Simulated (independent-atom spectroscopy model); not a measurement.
**Tb₂SbO₂: neutron scattering length density**

Material: Tb₂SbO₂, density 7.93 g/cm³ (from a DFT-relaxed cell). Computed from tabulated neutron scattering lengths and cross sections; absorption goes as the wavelength, and magnetic scattering is left out.

Wavelength 6 Å.

```
Scattering length density                                : 3.23 × 10⁻⁶ Å⁻²
Critical q                                               : 0.0127 Å⁻¹
Absorption coefficient                                   : 1.75 cm⁻¹
Incoherent coefficient                                   : 8.10e-05 cm⁻¹
N × coherent cross section (no crystal structure)        : 0.264 cm⁻¹
1/e length, absorption and incoherent                    : 5.72 mm
X-ray scattering length density at Cu Kα (rₑNΣf₁, Henke) : 51.0 × 10⁻⁶ Å⁻²
```
